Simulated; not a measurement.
Starting cell, hypothetical SiO2 (CdI2 type):

```
SiO2
1.0
    2.67867     0.00000     0.00000
   -1.33934     2.31980     0.00000
    0.00000     0.00000    10.92229
Si O
2 4
Direct
  0.00000   0.00000   0.00000
  0.00000   0.00000   0.50000
  0.66667   0.33333   0.08352
  0.66667   0.33333   0.58352
  0.33333   0.66667   0.41648
  0.33333   0.66667   0.91648
```

The atoms are displaced by Q × the pattern below (from a DFPT mode at A = (0.0, 0.0, 0.5), largest move 1; Q in Å), at fixed cell. (q is in reciprocal vectors of the primitive cell; the cell shown is doubled to hold the pattern.)

| atom | x | y | z |
|---|---|---|---|
| Si1 | 0.000 | 0.000 | 1.000 |
| Si2 | 0.000 | 0.000 | -1.000 |
| O3 | 0.000 | 0.000 | -0.878 |
| O4 | 0.000 | 0.000 | 0.878 |
| O5 | 0.000 | 0.000 | 0.878 |
| O6 | 0.000 | 0.000 | -0.878 |

Computed with PBEsol (plane waves to 420 eV, PAW, scalar-relativistic). k mesh 14×14×3 (Γ-centred), Fermi-Dirac smearing 0.05 eV. The energy includes the smearing's −TS. Stress and pressure are positive under compression. SiO2 was placed on the CdI2 prototype; in this space group it isn't among the measured cells at hand, so it is a hypothetical phase, unless it forms under other conditions; the measured ambient cells at hand have space group No. 92 or 136 or 152 or 180. SiO2 was relaxed with its symmetry unable to fall. The zero of ΔE is the undisplaced structure.

```json
[
 {"Q (Å)": "-0.100", "ΔE (eV/cell)": "1.706", "P (GPa)": "4.21", "−dE/dQ from forces (eV/Å)": "33.444"},
 {"Q (Å)": "-0.083", "ΔE (eV/cell)": "1.192", "P (GPa)": "2.94", "−dE/dQ from forces (eV/Å)": "28.222"},
 {"Q (Å)": "-0.067", "ΔE (eV/cell)": "0.767", "P (GPa)": "1.90", "−dE/dQ from forces (eV/Å)": "22.807"},
 {"Q (Å)": "-0.050", "ΔE (eV/cell)": "0.433", "P (GPa)": "1.07", "−dE/dQ from forces (eV/Å)": "17.235"},
 {"Q (Å)": "-0.033", "ΔE (eV/cell)": "0.193", "P (GPa)": "0.48", "−dE/dQ from forces (eV/Å)": "11.551"},
 {"Q (Å)": "-0.017", "ΔE (eV/cell)": "0.048", "P (GPa)": "0.12", "−dE/dQ from forces (eV/Å)": "5.796"},
 {"Q (Å)": "0.000", "ΔE (eV/cell)": "0.000", "P (GPa)": "0.00", "−dE/dQ from forces (eV/Å)": "0.000"},
 {"Q (Å)": "0.017", "ΔE (eV/cell)": "0.048", "P (GPa)": "0.12", "−dE/dQ from forces (eV/Å)": "-5.796"},
 {"Q (Å)": "0.033", "ΔE (eV/cell)": "0.193", "P (GPa)": "0.48", "−dE/dQ from forces (eV/Å)": "-11.551"},
 {"Q (Å)": "0.050", "ΔE (eV/cell)": "0.433", "P (GPa)": "1.07", "−dE/dQ from forces (eV/Å)": "-17.235"},
 {"Q (Å)": "0.067", "ΔE (eV/cell)": "0.767", "P (GPa)": "1.90", "−dE/dQ from forces (eV/Å)": "-22.807"},
 {"Q (Å)": "0.083", "ΔE (eV/cell)": "1.192", "P (GPa)": "2.94", "−dE/dQ from forces (eV/Å)": "-28.222"},
 {"Q (Å)": "0.100", "ΔE (eV/cell)": "1.706", "P (GPa)": "4.21", "−dE/dQ from forces (eV/Å)": "-33.444"}
]
```

Key numbers:

| Quantity | Value |
|---|---|
| Energy at Q = 0.100 Å | 1706 meV/cell |
| Space group of the distorted cell | P-3m1 (No. 164), the same type in a doubled cell |
| Symmetry of the curve | even: the same for both signs |
| Shape of the curve | a single well with its minimum at or next to zero displacement |
| Harmonic wavenumber from the curvature (finite differences) | 947 cm⁻¹ |
| Wavenumber by perturbation theory (DFPT, on another k mesh) | 947 cm⁻¹ |

The 13 points together took roughly 30 core-seconds.

(For displaced atoms, the force is minus the slope of the energy, and its curvature is a force constant, which sets phonon frequencies.)
